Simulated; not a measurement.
## NaGeN: what symmetry allows forces and stress to be

```
CELL_PARAMETERS angstrom
3.03155 0.00000 0.00000
-1.51577 2.62540 0.00000
0.00000 0.00000 11.21882
ATOMIC_POSITIONS crystal
Na 0.66667 0.33333 0.76676
Na 0.33333 0.66667 0.23563
Ge 0.00000 0.00000 0.49719
Ge 0.00000 0.00000 0.00545
N 0.33333 0.66667 0.57372
N 0.66667 0.33333 0.11053
```

Computed with DFT PBE, scalar-relativistic, plane waves, PAW.

Settings: cutoff 420 eV, Γ-centred mesh 12×12×4 on the computed 6-atom cell, Gaussian smearing of 0.02 eV; no spin polarisation.

This distorted cell has space group P3m1, with 6 operations.

Q: Without a calculation: in which directions can each atom feel a force?

A: A force must be left unchanged by every operation that keeps its atom in place, so it lies in the space that those operations leave fixed. Atoms that the group maps onto each other feel forces of one size.
```csv
atom,site symmetry,operations at the site,equivalent to atom,allowed force (Cartesian)
Na1,3m.,6,1,"along (0.00, 0.00, 1.00)"
Na2,3m.,6,2,"along (0.00, 0.00, 1.00)"
Ge3,3m.,6,3,"along (0.00, 0.00, 1.00)"
Ge4,3m.,6,4,"along (0.00, 0.00, 1.00)"
N5,3m.,6,5,"along (0.00, 0.00, 1.00)"
N6,3m.,6,6,"along (0.00, 0.00, 1.00)"
```

That leaves 6 independent force components of 18, tied by 1 condition that the forces sum to zero, so 5 remain. A relaxation in this cell that keeps the symmetry moves the atoms in these directions alone.

Q: And the stress tensor?

A: It must be invariant under the point group, which leaves 2 independent components: yz, xz, xy vanish; xx = yy.

Q: Do the computed values obey this?

A: Yes. Forces (eV/Å):
```
Na1  0.000  0.000 -0.877
Na2  0.000  0.000  1.418
Ge3  0.000  0.000 -1.177
Ge4  0.000  0.000  2.650
N5   0.000  0.000  1.743
N6   0.000  0.000 -3.757
```

Stress (GPa, compression positive, xx yy zz yz xz xy): 7.38 7.38 -8.10 0.00 0.00 0.00. The program imposes the same operations on density, forces and stress, so this confirms the analysis and is no independent test of the calculation.

Time and hardware: the PBE single point behind this (6 atoms in its input) took 16 s (wall time) on one thread (processor not recorded). The program was a development build.
